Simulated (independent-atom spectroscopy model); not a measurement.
Tl₄Bi: ion backscattering

Material: Tl₄Bi, density 10.799 g/cm³ (from a DFT-relaxed cell). Calculated for a thin film: kinematic factor at the mean atomic weight, Rutherford cross section in the laboratory frame with L'Ecuyer screening, area = atoms × cross section. Energy loss, isotope splitting and nuclear resonances are left out, resolution is ideal, and atoms about as light as the ion give no peak.

Conditions: 2.3 MeV ⁴He ions, scattering angle 165°.

```
energy (keV)  assignment  relative intensity  kinematic factor  cross section (b/sr)
        2130          Tl               100.0            0.9259                  6.55
        2133          Bi                26.2            0.9275                  6.87
```

Question: How do the shares of the listed intensity compare with the atomic fractions?

Answer: Tl: 79.2 % of the intensity, 80.0 % of the atoms; Bi: 20.8 % of the intensity, 20.0 % of the atoms. The Rutherford cross section grows roughly as Z².
